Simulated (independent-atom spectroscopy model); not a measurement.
X-ray reflectivity of Si / SrTiO₃ / HfO₂ / Hf / SiO₂

Simulated: specular X-ray reflectivity by Parratt recursion with Névot-Croce roughness and Henke factors; no beam divergence or background; θ is the grazing angle of incidence, not 2θ. Photon energy 6930.3 eV; layers from the top.

```tsv
layer	density (g/cm³)	thickness (nm)	roughness of its top (nm)
Si	2.29	1.95	0.12
SrTiO₃	4.89	13.3	0.65
HfO₂	9.51	32.3	0.43
Hf	12.17	4.42	0.28
SiO₂	2.2	substrate	0.89
```

(θ (°), log₁₀ R): (0.070, -0.01), (0.090, -0.01), (0.110, -0.01), (0.130, -0.02), (0.150, -0.02), (0.170, -0.02), (0.190, -0.03), (0.210, -0.03), (0.230, -0.04), (0.250, -0.04), (0.270, -0.05), (0.290, -0.06), (0.310, -0.08), (0.330, -0.10), (0.350, -0.13), (0.370, -0.19), (0.390, -0.30), (0.410, -0.58), (0.430, -0.95), (0.450, -0.72), (0.470, -0.69), (0.490, -0.79), (0.510, -0.82), (0.530, -1.31), (0.550, -1.28), (0.570, -1.21), (0.590, -1.74), (0.610, -3.61), (0.630, -2.14), (0.650, -2.22), (0.670, -2.09), (0.690, -1.82), (0.710, -1.94), (0.730, -2.88), (0.750, -2.49), (0.770, -1.85), (0.790, -1.78), (0.810, -2.09), (0.830, -3.13), (0.850, -2.86), (0.870, -2.32), (0.890, -2.31), (0.910, -2.61), (0.930, -3.07), (0.950, -3.27), (0.970, -3.52), (0.990, -3.77), (1.010, -3.10), (1.030, -2.78), (1.050, -2.78)

The reflectivity stays below one half from 0.39° on. Away from its ends the grid shows 7 minima deeper than 0.02 in log₁₀ R, and log₁₀ R is -2.8 at 1.05°.
